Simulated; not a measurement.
MgO (rock salt)

```xyz
2
Lattice="0.0000 2.1071 2.1071 2.1071 0.0000 2.1071 2.1071 2.1071 0.0000" Properties=species:S:1:pos:R:3 pbc="T T T"
Mg     0.0000     0.0000     0.0000
O      2.1071     2.1071     2.1071
```

This relaxed cell (volume V₀) is scaled evenly in all directions, its shape held. Symmetry pins the atoms to their sites.

All values below come from PBEsol (plane waves to 420 eV, PAW, scalar-relativistic). k mesh 13×13×13 (Γ-centred), Fermi-Dirac smearing 0.05 eV. E stands for the smeared free energy. Compression counts positive. MgO was relaxed with its symmetry unable to fall. The relaxation of MgO began in P3_121 and ended in this group. ΔE is measured from the relaxed starting cell.

```tsv
V (Å³/atom)	ΔE (meV/atom)
7.858	158.4
8.107	104.4
8.357	63.5
8.606	34.0
8.856	14.4
9.105	3.5
9.355	0.0
9.604	3.2
9.854	withheld
10.103	25.7
10.353	44.0
10.602	65.9
10.851	91.2
```

Fit a third-order Birch-Murnaghan form (E₀, V₀, B₀, B₀′ free) to the given rows and predict ΔE at V = 9.854.

Least squares on the 12 given rows: ΔE = E₀ + (9V₀B₀/16)·y²·[2 + (B₀′ − 4)y], y = (V₀/V)^(2/3) − 1, with V₀ = 9.355 Å³/atom, B₀ = 157.4 GPa (160.2 GPa = 1 eV/Å³; the term in eV is multiplied by 1000), B₀′ = 4.11, E₀ = 0.03 meV/atom; root-mean-square residual 0.08 meV/atom. At 9.854 the fit gives 12.0 meV/atom; the calculation gives 12.0 meV/atom, the same to the digits shown. For the pressure the fit gives -7.4 GPa against the computed -7.3 GPa.

(Under strain, the slope of the energy per volume gives the stress and its curvature an elastic modulus.)
